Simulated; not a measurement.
Single point with r2SCAN, no spin polarisation. Cutoff 500 eV, PAW datasets, 7×7×7 Γ-centred k mesh, fermi-dirac filling (width 0.1 eV).

Computed maps in the lattice plane spanned by b (left to right, 4.58 Å, 14 points from zero) and c (bottom to top, 4.58 Å, 14 points from zero), 90° apart, at height 0.000 along a. The fields are smooth PAW ones with compensation charges, not the true ones near nuclei.

Valence density. Digits on a logarithmic scale: 0 up to 0.03 e/Å³, each further digit a factor of 1.6, 9 from 1.3 e/Å³ up:
```
99976899986799
99765689865679
77643345433467
66531111111356
98631000001368
99841000001489
99951000001599
99841000001489
98631000001368
66531111111356
77643345433467
99765689865679
99976899986799
99976999996799
```

The cell is IF$_{3}$. Which atoms lie within 0.2 Å of this plane, and where (fractions of b and c)?

I at (0.00, 0.00), F at (0.50, 0.00), F at (0.00, 0.50). The whole cell:
```
I F
1.0
     4.58136    0.00000    0.00000
     0.00000    4.58136    0.00000
     0.00000    0.00000    4.58136
I F
1 3
Direct
  0.00000 0.00000 0.00000
  0.50000 0.00000 0.00000
  0.00000 0.50000 0.00000
  0.00000 0.00000 0.50000
```

Origin: a known structure type with other elements, at an estimated volume, so it need not be a known compound. Caveats: the exchange-correlation potential is rough where the density is thin; many states at the Fermi level without spin polarisation, so a magnetic state may lie lower.

Cost: the run behind this (4 atoms in its input) took 35 s of wall time on one thread (processor not recorded). The program was a development build.
